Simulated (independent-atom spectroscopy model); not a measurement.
# Microprobe k-ratios of Nd₄S₃NCl₃

Material: Nd₄S₃NCl₃, density 5.033 g/cm³ (from a DFT-relaxed cell). k-ratios are calculated against notional pure-element standards by Monte Carlo with 8000 tracks; absorption is included, secondary fluorescence is not, and H to Be give no line. Absorption of lines under 1 keV comes from tables that are poor there, so their k-ratios are uncertain by tens of per cent; lines near an edge of the matrix are ill-defined too.

Input settings:

```yaml
task: "epma"
elements: ["Nd", "S", "N", "Cl"]
counts: [4, 3, 1, 3]
density: 5.033   # g/cm^3
beam_energy: 15.0   # keV
take_off_angle: 52.5   # deg
```

Beam 15 keV at normal incidence, take-off angle 52.5°.

| line | mass share (%) | k-ratio | k / mass fraction | escaping fraction | mean depth (nm) |
| --- | --- | --- | --- | --- | --- |
| Nd Lα | 72.7 | 0.660 | 0.91 | 0.95 | 270 |
| S Kα | 12.1 | 0.113 | 0.93 | 0.73 | 330 |
| N Kα | 1.8 | 0.00753 | 0.43 | 0.20 | 380 |
| Cl Kα | 13.4 | 0.124 | 0.93 | 0.77 | 330 |

Run: 0.90 s of CPU time on 1 thread of Intel(R) Xeon(R) Processor @ 2.60GHz (shared host), peak memory 0.87 GiB. The time includes the standards where they had not yet been cached.
